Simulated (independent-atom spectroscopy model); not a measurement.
Zr₆Ga₂Fe: ion backscattering

Material: Zr₆Ga₂Fe, density 6.895 g/cm³ (from a DFT-relaxed cell). Calculated for a thin film: kinematic factor at the mean atomic weight, Rutherford cross section in the laboratory frame with L'Ecuyer screening, area = atoms × cross section. Energy loss, isotope splitting and nuclear resonances are left out, resolution is ideal, and atoms about as light as the ion give no peak.

Conditions: 2 MeV ⁴He ions, scattering angle 150°.

```tsv
energy (keV)	assignment	relative intensity	kinematic factor	cross section (b/sr)
1530	Fe	7.0	0.7649	0.993
1614	Ga	20.0	0.8069	1.42
1698	Zr	100.0	0.8489	2.36
```

**Question.** How do the shares of the listed intensity compare with the atomic fractions?

**Answer.** Zr: 78.7 % of the intensity, 66.7 % of the atoms; Ga: 15.8 % of the intensity, 22.2 % of the atoms; Fe: 5.5 % of the intensity, 11.1 % of the atoms. The Rutherford cross section grows roughly as Z².
